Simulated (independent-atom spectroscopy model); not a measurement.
Model calculation of the specular X-ray reflectivity by Parratt recursion with Névot-Croce roughness and Henke factors; no beam divergence or background; θ is the grazing angle of incidence, not 2θ. Photon energy 10000 eV (λ = 1.2398 Å).

Q: A film of Sn lies on Si (density 2.33 g/cm³, roughness 0.83 nm). What thickness, density and surface roughness give this curve?

| θ (°) | log₁₀ R |
| --- | --- |
| 0.07 | -0.02 |
| 0.09 | -0.02 |
| 0.11 | -0.03 |
| 0.13 | -0.03 |
| 0.15 | -0.04 |
| 0.17 | -0.05 |
| 0.19 | -0.06 |
| 0.21 | -0.07 |
| 0.23 | -0.09 |
| 0.25 | -0.13 |
| 0.27 | -0.21 |
| 0.29 | -0.52 |
| 0.31 | -0.75 |
| 0.33 | -0.92 |
| 0.35 | -1.48 |
| 0.37 | -1.23 |
| 0.39 | -1.29 |
| 0.41 | -1.78 |
| 0.43 | -1.91 |
| 0.45 | -1.63 |
| 0.47 | -1.72 |
| 0.49 | -2.16 |
| 0.51 | -2.37 |
| 0.53 | -2.04 |
| 0.55 | -2.01 |
| 0.57 | -2.29 |
| 0.59 | -2.73 |
| 0.61 | -2.51 |
| 0.63 | -2.31 |
| 0.65 | -2.40 |
| 0.67 | -2.75 |
| 0.69 | -2.98 |
| 0.71 | -2.71 |
| 0.73 | -2.59 |
| 0.75 | -2.73 |
| 0.77 | -3.07 |
| 0.79 | -3.16 |
| 0.81 | -2.93 |
| 0.83 | -2.86 |
| 0.85 | -3.01 |
| 0.87 | -3.30 |
| 0.89 | -3.34 |
| 0.91 | -3.14 |
| 0.93 | -3.09 |
| 0.95 | -3.24 |
| 0.97 | -3.48 |
| 0.99 | -3.50 |
| 1.01 | -3.35 |
| 1.03 | -3.31 |
| 1.05 | -3.43 |

A: The curve was made with thickness 34.1 nm, density 6.82 g/cm³ and roughness 0.11 nm. In a fit the fringe spacing fixes the thickness, the fringe contrast, and the critical angle where the film's is the higher one, the density, and the decay at high angle the roughness. Three successive clear minima on this grid, from 0.79° to 0.99°, give λ/(2Δsin θ) ≈ 36 nm without a refraction correction.
